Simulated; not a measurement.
Input:

Input:
```yaml
crystal:
  lattice:
    - [-4.8205552455, 4.8205552455, 2.4471128358]
    - [4.8205552455, -4.8205552455, 2.4471128358]
    - [4.8205552455, 4.8205552455, -2.4471128358]
  atoms:
    - { symbol: Si, position: [0.3328062779, 0.1671937221, 0.5] }
    - { symbol: Si, position: [0.6671937221, 0.8328062779, 0.5] }
    - { symbol: Si, position: [0.1671937221, 0.6671937221, 0.8343874441] }
    - { symbol: Si, position: [0.8328062779, 0.3328062779, 0.1656125559] }
    - { symbol: Si, position: [0.25, 0.25, 0.0] }
    - { symbol: Si, position: [0.75, 0.75, 0.0] }
    - { symbol: Mo, position: [0.4231338807, 0.7239346877, 0.1470685684] }
    - { symbol: Mo, position: [0.5768661193, 0.2760653123, 0.8529314316] }
    - { symbol: Mo, position: [0.7239346877, 0.5768661193, 0.3008008069] }
    - { symbol: Mo, position: [0.2760653123, 0.4231338807, 0.6991991931] }
    - { symbol: Mo, position: [0.0768661193, 0.2239346877, 0.3008008069] }
    - { symbol: Mo, position: [0.9231338807, 0.7760653123, 0.6991991931] }
    - { symbol: Mo, position: [0.7760653123, 0.0768661193, 0.8529314316] }
    - { symbol: Mo, position: [0.2239346877, 0.9231338807, 0.1470685684] }
    - { symbol: Mo, position: [0.75, 0.25, 0.5] }
    - { symbol: Mo, position: [0.25, 0.75, 0.5] }
kpoints:
  mp_grid: { grid: [9, 9, 9] }
hamiltonian:
  xc: r2scan
  pseudopotentials: { kind: paw }
scf:
  occupations: { method: gaussian, width: 0.05 }
relax:
  f_tol: 0.01
  max_steps: 60
  cell: { stress_tol: 0.015 }
output: { eigenvalues: true }
```

Output (shortened):

```
Pseudopotential: Si, paw, valence charge 4
Pseudopotential: Mo, paw, valence charge 14
Functional definition: r2SCAN
Crystal: 16 atoms, lattice volume = 227.462 Å³
Basis set: ecut = 500 eV, 5777 PW (Γ), exchange–correlation on 216×216×216 points (64 copies of the dense FFT grid, shifted against one another)
Bands: 99, of which v1, the nominal top of the filled ones, is band 82 counted from 1 (81 counted from 0)
Symmetry: 16 space group operations
Space group: I4/mcm (ITA 140), of the structure as read, at distance tolerance 6.1e-5 Å
k-points: 75 of 729
SCF iter   1: F=—  HF=-53516.679720 eV  |F-HF|=—  |Δ(HF+E_count)|=         —  Δρ=1.02e-2  dr2=1.53e-1  dr2_τ=2.30e-1  ethr=1.77e-3  ⟨swp⟩=6.0  Hψ=27206  notcnv=0  defer=23
preconditioner: auto → Kerker (q_TF=auto, 2.584 Å⁻¹)
SCF iter   2: F=—  HF=-53516.770224 eV  |F-HF|=—  |Δ(HF+E_count)|=   9.05e-2  Δρ=6.00e-3  dr2=4.78e-2  dr2_τ=2.41e-3  ethr=9.31e-5  ⟨swp⟩=2.0  Hψ=12325  notcnv=0  defer=650
SCF iter   3: F=—  HF=-53516.770525 eV  |F-HF|=—  |Δ(HF+E_count)|=   3.01e-4  Δρ=1.94e-3  dr2=1.75e-2  dr2_τ=2.46e-3  ethr=2.92e-5  ⟨swp⟩=2.3  Hψ=12790  notcnv=0  defer=650
SCF iter   4: F=—  HF=-53516.769509 eV  |F-HF|=—  |Δ(HF+E_count)|=   1.02e-3  Δρ=5.42e-4  dr2=7.88e-4  dr2_τ=1.15e-4  ethr=1.06e-5  ⟨swp⟩=2.0  Hψ=9043  notcnv=0  defer=650
SCF iter   5: F=—  HF=-53516.769495 eV  |F-HF|=—  |Δ(HF+E_count)|=   1.42e-5  Δρ=1.52e-4  dr2=4.18e-5  dr2_τ=1.33e-6  ethr=4.80e-7  ⟨swp⟩=2.0  Hψ=9910  notcnv=0  defer=650
SCF iter   6: F=—  HF=-53516.769144 eV  |F-HF|=—  |Δ(HF+E_count)|=   3.51e-4  Δρ=2.25e-5  dr2=1.55e-6  dr2_τ=8.42e-8  ethr=2.55e-8  ⟨swp⟩=2.0  Hψ=9982  notcnv=0  defer=650
SCF iter   7: F=-53516.769144 eV  HF=-53516.769144 eV  |F-HF|=1.47e-9  |Δ(HF+E_count)|=   2.94e-7  Δρ=4.46e-6  dr2=5.90e-8  dr2_τ=1.66e-9  ethr=6.10e-11  ⟨swp⟩=8.9  Hψ=35041  notcnv=0
SCF 1 converged in 7 iterations: F = -53516.769144 eV  dr2 = 5.90e-8
relax step   1: F+E_penalty+E_count = -53516.76914419 eV  Δ(F+E_penalty+E_count) = +0.000e0 eV  max|allowed force component| = 9.711e-3 eV/Å  Δτ_max = 0.0000 Å  P = -0.006 GPa  Ω = 227.462 Å³  (7 SCF iters, dr2 threshold 1.00e-7 eV, accepted)
Crystal: 16 atoms, lattice volume = 227.436 Å³
iter 1 solved again at ethr=2.86e-8 eV; its pass at ethr=3.10e-3 eV (dr2=4.69e-5 eV) is discarded
SCF iter   1: F=—  HF=-53516.768888 eV  |F-HF|=—  |Δ(HF+E_count)|=         —  Δρ=1.65e-4  dr2=4.53e-5  dr2_τ=1.18e-3  ethr=2.86e-8  ⟨swp⟩=3.1  Hψ=31800  notcnv=0
preconditioner: auto → Kerker (q_TF=auto, 2.584 Å⁻¹)
SCF iter   2: F=—  HF=-53516.769530 eV  |F-HF|=—  |Δ(HF+E_count)|=   6.42e-4  Δρ=1.02e-4  dr2=1.57e-5  dr2_τ=1.74e-6  ethr=2.76e-8  ⟨swp⟩=2.0  Hψ=13549  notcnv=0
SCF iter   3: F=—  HF=-53516.769531 eV  |F-HF|=—  |Δ(HF+E_count)|=   9.65e-7  Δρ=5.55e-5  dr2=4.29e-6  dr2_τ=4.36e-7  ethr=9.59e-9  ⟨swp⟩=1.0  Hψ=7426  notcnv=0
SCF iter   4: F=—  HF=-53516.769180 eV  |F-HF|=—  |Δ(HF+E_count)|=   3.51e-4  Δρ=1.04e-5  dr2=6.57e-7  dr2_τ=9.59e-8  ethr=2.62e-9  ⟨swp⟩=2.3  Hψ=12396  notcnv=0
SCF iter   5: F=—  HF=-53516.769180 eV  |F-HF|=—  |Δ(HF+E_count)|=   4.56e-8  Δρ=3.68e-6  dr2=3.13e-8  dr2_τ=1.95e-9  ethr=4.00e-10  ⟨swp⟩=2.0  Hψ=7915  notcnv=0
SCF iter   6: F=—  HF=-53516.769180 eV  |F-HF|=—  |Δ(HF+E_count)|=   1.24e-9  Δρ=7.63e-7  dr2=2.13e-9  dr2_τ=2.41e-10  ethr=1.91e-11  ⟨swp⟩=2.0  Hψ=10493  notcnv=0
SCF iter   7: F=-53516.769180 eV  HF=-53516.769180 eV  |F-HF|=2.91e-11  |Δ(HF+E_count)|=  3.06e-10  Δρ=1.87e-7  dr2=7.14e-11  dr2_τ=6.89e-12  ethr=1.00e-12  ⟨swp⟩=4.4  Hψ=23270  notcnv=0
SCF 2 converged in 7 iterations: F = -53516.769180 eV  dr2 = 7.14e-11
relax step   2: F+E_penalty+E_count = -53516.76918005 eV  Δ(F+E_penalty+E_count) = -3.586e-5 eV  max|allowed force component| = 3.698e-3 eV/Å  Δτ_max = 0.0013 Å  P = +0.027 GPa  Ω = 227.436 Å³  energy of the carried Pulay correction = +8.633e-6 eV  (7 SCF …
Crystal: 16 atoms, lattice volume = 227.465 Å³
iter 1 solved again at ethr=2.83e-9 eV; its pass at ethr=3.10e-3 eV (dr2=4.64e-6 eV) is discarded
SCF iter   1: F=—  HF=-53516.769103 eV  |F-HF|=—  |Δ(HF+E_count)|=         —  Δρ=5.27e-5  dr2=4.44e-6  dr2_τ=1.37e-4  ethr=2.83e-9  ⟨swp⟩=2.1  Hψ=29595  notcnv=0
preconditioner: auto → Kerker (q_TF=auto, 2.584 Å⁻¹)
SCF iter   2: F=—  HF=-53516.769181 eV  |F-HF|=—  |Δ(HF+E_count)|=   7.78e-5  Δρ=3.40e-5  dr2=2.08e-6  dr2_τ=1.72e-7  ethr=2.71e-9  ⟨swp⟩=2.0  Hψ=13563  notcnv=0
SCF iter   3: F=—  HF=-53516.769181 eV  |F-HF|=—  |Δ(HF+E_count)|=   2.75e-7  Δρ=1.84e-5  dr2=5.16e-7  dr2_τ=5.11e-8  ethr=1.27e-9  ⟨swp⟩=1.0  Hψ=7427  notcnv=0
SCF iter   4: F=—  HF=-53516.769181 eV  |F-HF|=—  |Δ(HF+E_count)|=   1.33e-7  Δρ=3.73e-6  dr2=9.54e-8  dr2_τ=1.36e-8  ethr=3.15e-10  ⟨swp⟩=2.5  Hψ=12533  notcnv=0
SCF iter   5: F=—  HF=-53516.769181 eV  |F-HF|=—  |Δ(HF+E_count)|=   6.74e-9  Δρ=1.21e-6  dr2=3.62e-9  dr2_τ=2.30e-10  ethr=5.82e-11  ⟨swp⟩=2.0  Hψ=7880  notcnv=0
SCF iter   6: F=-53516.769181 eV  HF=-53516.769181 eV  |F-HF|=1.31e-10  |Δ(HF+E_count)|=  2.18e-11  Δρ=2.55e-7  dr2=2.80e-10  dr2_τ=3.08e-11  ethr=1.21e-12  ⟨swp⟩=4.2  Hψ=23341  notcnv=0
SCF 3 converged in 6 iterations: F = -53516.769181 eV  dr2 = 2.80e-10
relax step   3: F+E_penalty+E_count = -53516.76918100 eV  Δ(F+E_penalty+E_count) = -9.479e-7 eV  max|allowed force component| = 2.053e-4 eV/Å  Δτ_max = 0.0004 Å  P = -0.007 GPa  Ω = 227.465 Å³  energy of the carried Pulay correction = -1.770e-6 eV  (6 SCF …
Crystal: 16 atoms, lattice volume = 227.465 Å³
iter 1 solved again at ethr=1.42e-7 eV; its pass at ethr=3.10e-3 eV (dr2=2.33e-4 eV) is discarded
SCF iter   1: F=—  HF=-53516.769544 eV  |F-HF|=—  |Δ(HF+E_count)|=         —  Δρ=6.86e-7  dr2=7.62e-10  dr2_τ=4.73e-10  ethr=1.42e-7  ⟨swp⟩=3.3  Hψ=46318  notcnv=0
preconditioner: auto → Kerker (q_TF=auto, 2.584 Å⁻¹)
SCF iter   2: F=—  HF=-53516.769180 eV  |F-HF|=—  |Δ(HF+E_count)|=   3.65e-4  Δρ=3.57e-7  dr2=2.02e-10  dr2_τ=8.78e-11  ethr=1.00e-12  ⟨swp⟩=4.0  Hψ=22598  notcnv=0
SCF iter   3: F=—  HF=-53516.769180 eV  |F-HF|=—  |Δ(HF+E_count)|=  7.28e-12  Δρ=2.44e-7  dr2=1.04e-10  dr2_τ=1.29e-11  ethr=1.00e-12  ⟨swp⟩=1.0  Hψ=7425  notcnv=0
SCF iter   4: F=—  HF=-53516.769180 eV  |F-HF|=—  |Δ(HF+E_count)|=  1.46e-11  Δρ=7.53e-8  dr2=2.56e-11  dr2_τ=5.13e-12  ethr=1.00e-12  ⟨swp⟩=1.0  Hψ=7425  notcnv=0
SCF iter   5: F=-53516.769180 eV  HF=-53516.769180 eV  |F-HF|=2.91e-11  |Δ(HF+E_count)|=  2.18e-11  Δρ=4.04e-8  dr2=2.66e-12  dr2_τ=5.45e-13  ethr=1.00e-12  ⟨swp⟩=6.4  Hψ=31107  notcnv=0
SCF 4 converged in 5 iterations: F = -53516.769180 eV  dr2 = 2.66e-12
relax step   4: F+E_penalty+E_count = -53516.76917962 eV  Δ(F+E_penalty+E_count) = +1.379e-6 eV  max|allowed force component| = 2.085e-4 eV/Å  Δτ_max = 0.0000 Å  P = -0.007 GPa  Ω = 227.465 Å³  stress off target by 7.56e-3 GPa  SCF on the basis re-selected at …
basis re-selected at this cell: Δ(F+E_penalty+E_count) = +1.379e-6 eV, ΔP =  0.000 GPa vs the last step
the relaxation is at rest under the 16 symmetry operations that the run kept from its start: a minimum is not shown …
SCF converged after 5 iterations
Stability not checked: this state was not tested for a lower state beside it, because too few of the mixer's solves of this state at the end of the SCF gave a …
Free energy (F): -53516.769180 eV
Harris-Foulkes:  -53516.769180 eV  (|F-HF|=2.91e-11)
Internal energy: -53516.759191 eV  (E = F + TS)
E sigma→0 (E₀):  -53516.764186 eV
Entropy (-TS):   -0.009988 eV (-0.624 meV/atom)
Fermi energy:    18.696831 eV
--- Per-component energies (eV) ---
  E_band       = -732.252639
  E_kinetic    = 4680.832152
  E_local      = -9589.154601  (includes V_loc(G=0)·N_el)
  E_nonlocal   = 1571.174839
  E_hartree    = 3385.360939
  E_xc         = -2110.320280
  E_vxc        = -2886.743479  (∫ρ·V_xc dr)
  E_paw        = -35291.201787  (= ΣΔE_a)
  E_vpaw       = -1462.549109  (= ΣTr[D̂ρ^β])
  E_aug_tail   = 0.000052  (compensation charges beyond the density's cutoff)
  E_vtau       = 183.465722  (kinetic-family band-sum trace: ∫τ·v_τ [+ j·A + Jᵃ·Aᵃ] dr)
  E_ewald      = -16160.779872
  E_core_change = -2.670635  (= ΣΔE_core)
  E_smearing   = -0.009988  (= −TS)
  E_closure    =  0.000000  (closes the sum)
  Σ components = -53516.769180   (vs F -53516.769180, Δ=0.00e0)
  [band-id]    e_kinetic+e_local+e_nonlocal+2·e_hartree+e_vxc+e_vpaw+e_augmentation_tail+e_vtau = -732.252545   (vs E_band -732.252639, Δ=9.43e-5)
--- Forces (eV/Å), atoms counted from 1 ---
  atom   1  Si    -0.00020849     0.00020849     0.00000000
  atom   2  Si     0.00020849    -0.00020849     0.00000000
  atom   3  Si    -0.00020849    -0.00020849     0.00000000
  atom   4  Si     0.00020849     0.00020849     0.00000000
  atom   5  Si     0.00000000     0.00000000     0.00000000
  atom   6  Si     0.00000000     0.00000000     0.00000000
  atom   7  Mo     0.00004629    -0.00006393     0.00000000
  atom   8  Mo    -0.00004629     0.00006393     0.00000000
  atom   9  Mo     0.00006393     0.00004629     0.00000000
  atom  10  Mo    -0.00006393    -0.00004629     0.00000000
  atom  11  Mo     0.00004629     0.00006393     0.00000000
  atom  12  Mo    -0.00004629    -0.00006393     0.00000000
  atom  13  Mo     0.00006393    -0.00004629     0.00000000
  atom  14  Mo    -0.00006393     0.00004629     0.00000000
  atom  15  Mo     0.00000000     0.00000000     0.00000000
  atom  16  Mo     0.00000000     0.00000000     0.00000000
  max |Σ_I F_I| component: 9.54e-18 eV/Å
--- Stress (GPa, compression-positive) ---
       -0.007564       0.000000       0.000000
        0.000000      -0.007564       0.000000
        0.000000       0.000000      -0.006307
  P = ⅓ Tr σ = -0.0071 GPa (-0.071 kbar)
--- Band table (eV; the first three rows and the last of 75) ---
  k-point 0: bands = ["-44.4869", "-44.3744", "-44.3425", "-44.3425", "-44.2979", "-44.2845", "-44.2563", "-44.2563", "-44.2274", "-44.0733", "-19.0916", "-18.0816", "-18.0704", "-18.0704", "-18.0270", "-18.0237", "-18.0237", "-17.9169", "-17.9089", …
  k-point 1: bands = ["-44.4866", "-44.3739", "-44.3441", "-44.3416", "-44.2973", "-44.2872", "-44.2560", "-44.2545", "-44.2274", "-44.0733", "-19.0916", "-18.0951", "-18.0671", "-18.0526", "-18.0470", "-18.0230", "-18.0021", "-17.9172", "-17.9151", …
  k-point 2: bands = ["-44.4859", "-44.3726", "-44.3482", "-44.3391", "-44.2959", "-44.2933", "-44.2553", "-44.2508", "-44.2275", "-44.0733", "-19.0915", "-18.1054", "-18.0649", "-18.0582", "-18.0321", "-18.0212", "-17.9802", "-17.9253", "-17.9178", …
  k-point 74: bands = ["-44.4828", "-44.3586", "-44.3570", "-44.3382", "-44.3225", "-44.2930", "-44.2429", "-44.2425", "-44.2311", "-44.0733", "-19.0911", "-18.0949", "-18.0705", "-18.0680", "-17.9990", "-17.9968", "-17.9735", "-17.9493", "-17.9465", …
--- Relaxed structure (3 steps of the walk, 3 accepted, 1 SCFs on fresh bases) ---
  F+E_penalty+E_count = -53516.76917962 eV   max|allowed force component| = 2.085e-4 eV/Å   (the final SCF, on the basis selected at the relaxed cell)
  cell:  # Å, volume = 227.4646 Å³
    - [-4.820272711427168, 4.820272711427168, 2.4474320068041346]
    - [4.820272711427168, -4.820272711427168, 2.4474320068041346]
    - [4.820272711427168, 4.820272711427168, -2.4474320068041346]
  atoms:
    - { symbol: Si, position: [0.33276416570579687, 0.16723583429420308, 0.49999999999999994] }
    - { symbol: Si, position: [0.6672358342942032, 0.832764165705797, 0.5] }
    - { symbol: Si, position: [0.16723583429420313, 0.6672358342942031, 0.8344716685884062] }
    - { symbol: Si, position: [0.8327641657057969, 0.33276416570579703, 0.1655283314115938] }
    - { symbol: Si, position: [0.25, 0.25, 0.0] }
    - { symbol: Si, position: [0.7499999999999999, 0.7499999999999999, 0.0] }
    - { symbol: Mo, position: [0.42321742369593846, 0.7239654338737637, 0.14718285756970212] }
    - { symbol: Mo, position: [0.5767825763040616, 0.27603456612623634, 0.8528171424302979] }
    - { symbol: Mo, position: [0.7239654338737638, 0.5767825763040615, 0.3007480101778252] }
    - { symbol: Mo, position: [0.2760345661262362, 0.42321742369593846, 0.6992519898221747] }
    - { symbol: Mo, position: [0.07678257630406154, 0.22396543387376366, 0.3007480101778252] }
    - { symbol: Mo, position: [0.9232174236959383, 0.7760345661262362, 0.6992519898221746] }
    - { symbol: Mo, position: [0.7760345661262362, 0.07678257630406154, 0.8528171424302977] }
    - { symbol: Mo, position: [0.22396543387376378, 0.9232174236959383, 0.14718285756970212] }
    - { symbol: Mo, position: [0.75, 0.25, 0.5] }
    - { symbol: Mo, position: [0.25, 0.75, 0.5] }
```

Cost: very roughly 10 core-minutes on shared cores.

The workflow started from a Materials Project entry (that database holds measured and hypothetical structures alike); the Crystallography Open Database files this formula in space group No. 140, but the cells were not matched. Whether it is the stable phase at ambient conditions was not checked. The r²SCAN relaxation kept the symmetry of its start; its stability against distortions is not shown here. The run is not spin-polarised. Scalar-relativistic: spin–orbit coupling is off unless named, which matters more the heavier the elements.

Potentials: the later of the program's two PAW sets.

The program is a plane-wave DFT code.
